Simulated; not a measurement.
Input and command of a calculation (plane waves; scalar-relativistic PAW potentials unless the input names others):

```yaml
crystal:
  lattice:
    - [-1.9483906927, 1.9483906927, 6.7262309048]
    - [1.9483906927, -1.9483906927, 6.7262309048]
    - [1.9483906927, 1.9483906927, -6.7262309048]
  atoms:
    - { symbol: K, position: [0.3385620844, 0.3385620844, 0.0] }
    - { symbol: Mg, position: [0.0190056952, 0.0190056952, 0.0] }
    - { symbol: H, position: [0.1524996585, 0.1524996585, 0.0] }
    - { symbol: H, position: [0.8740708599, 0.8740708599, 0.0] }
    - { symbol: H, position: [0.4859949529, -0.0140050471, 0.5] }
    - { symbol: H, position: [-0.0140050471, 0.4859949529, 0.5] }
basis:
  ecutwfc: 420
kpoints:
  mp_grid: { grid: [12, 12, 12] }
hamiltonian:
  xc: pbe
  dispersion: d3bj
scf:
  occupations: { method: fermi_dirac, width: 0.025 }
output:
  forces: true
  eigenvalues: true
  stress: true
```

```bash
dft run input.yaml --threads 2 --pin off --max-ram 5120MiB --backend cpu --events-out ev --progress --plain --runs-dir out
```

Abridged log:
```
Basis set: ecut = 420 eV, 2003 PW (Γ), FFT grids on a1+a3, a2+a3, a3, exchange–correlation on 54×54×100 points (8 copies of the dense FFT grid, shifted against one another)
Bands: 18, of which v1, the nominal top of the filled ones, is band 12 counted from 1 (11 counted from 0)
Symmetry: 8 space group operations
k-points: 163 of 1728 (time reversal used)
SCF iter   1: F=—  HF=-3524.309404 eV  |F-HF|=—  |Δ(HF+E_count)|=         —  Δρ=4.48e-3  dr2=6.76e-2  ethr=1.77e-3  ⟨swp⟩=7.1  Hψ=17644  notcnv=0
SCF iter   2: F=—  HF=-3524.297909 eV  |F-HF|=—  |Δ(HF+E_count)|=   1.15e-2  Δρ=3.07e-3  dr2=1.76e-2  ethr=2.94e-4  ⟨swp⟩=2.3  Hψ=5519  notcnv=0  defer=255
SCF iter   3: F=—  HF=-3524.297572 eV  |F-HF|=—  |Δ(HF+E_count)|=   3.37e-4  Δρ=2.27e-3  dr2=8.44e-3  ethr=7.64e-5  ⟨swp⟩=2.1  Hψ=4662  notcnv=0  defer=255
SCF iter   4: F=—  HF=-3524.295936 eV  |F-HF|=—  |Δ(HF+E_count)|=   1.64e-3  Δρ=9.66e-4  dr2=1.35e-3  ethr=3.67e-5  ⟨swp⟩=2.0  Hψ=4543  notcnv=0  defer=255
SCF iter   5: F=—  HF=-3524.295859 eV  |F-HF|=—  |Δ(HF+E_count)|=   7.73e-5  Δρ=4.46e-4  dr2=2.55e-4  ethr=5.88e-6  ⟨swp⟩=2.0  Hψ=4448  notcnv=0  defer=255
SCF iter   6: F=—  HF=-3524.295834 eV  |F-HF|=—  |Δ(HF+E_count)|=   2.53e-5  Δρ=2.23e-4  dr2=6.24e-5  ethr=1.11e-6  ⟨swp⟩=2.0  Hψ=3168  notcnv=0  defer=255
SCF iter   7: F=—  HF=-3524.295836 eV  |F-HF|=—  |Δ(HF+E_count)|=   2.29e-6  Δρ=8.77e-5  dr2=9.23e-6  ethr=2.71e-7  ⟨swp⟩=2.4  Hψ=4488  notcnv=0  defer=255
SCF iter   8: F=—  HF=-3524.295837 eV  |F-HF|=—  |Δ(HF+E_count)|=   7.81e-7  Δρ=3.87e-5  dr2=2.36e-6  ethr=4.02e-8  ⟨swp⟩=2.2  Hψ=3172  notcnv=0  defer=255
SCF iter   9: F=—  HF=-3524.295837 eV  |F-HF|=—  |Δ(HF+E_count)|=   2.18e-7  Δρ=1.60e-5  dr2=4.32e-7  ethr=1.02e-8  ⟨swp⟩=2.0  Hψ=4387  notcnv=0  defer=255
SCF iter  10: F=-3524.295837 eV  HF=-3524.295837 eV  |F-HF|=3.84e-8  |Δ(HF+E_count)|=   4.73e-8  Δρ=5.67e-6  dr2=6.62e-8  ethr=4.35e-10  ⟨swp⟩=9.0  Hψ=13450  notcnv=0
SCF 1 converged in 10 iterations: F = -3524.295837 eV  dr2 = 6.62e-8
SCF converged after 10 iterations
Free energy (F): -3524.295837 eV
Harris-Foulkes:  -3524.295837 eV  (|F-HF|=3.84e-8)
Internal energy: -3524.288201 eV  (E = F + TS)
E sigma→0 (E₀):  -3524.292019 eV
Entropy (-TS):   -0.007635 eV (-1.273 meV/atom)
Fermi energy:    -0.017909 eV
  E_disp       = -0.530885  (pairwise vdW)
--- Forces (eV/Å), atoms counted from 1 ---
  atom   1  K      0.00000000     0.00000000    -0.02888639
  atom   2  Mg     0.00000000     0.00000000    -0.00249155
  atom   3  H      0.00000000     0.00000000     0.01348259
  atom   4  H      0.00000000     0.00000000     0.01184669
  atom   5  H      0.00000000     0.00000000     0.00310697
  atom   6  H      0.00000000     0.00000000     0.00310697
--- Stress (GPa, compression-positive) ---
       -0.907620       0.000000       0.000000
        0.000000      -0.907620       0.000000
        0.000000       0.000000      -0.631393
  P = ⅓ Tr σ = -0.8155 GPa (-8.155 kbar)
```

Apart from outputs, empty bands and the relaxation, which only the reference makes, the input differs from a reference run on usual settings in scf.occupations.width: 0.1 → 0.025; scf.occupations.method: "gaussian" → "fermi_dirac"; hamiltonian.dispersion: not typed → "d3bj". The reference, at the same geometry, ended its own course with pressure 0.00 GPa, largest force 0.021 eV/Å, no gap on the mesh. This run converged in 10 SCF iterations with an energy at zero smearing 88.36 meV/atom below the reference's (the Hamiltonian itself differs), pressure -0.82 GPa, largest force 0.029 eV/Å, no gap on the mesh.

It took 17 s on 2 threads of Arm Neoverse V1, with other jobs on the host, peak memory 0.58 GiB.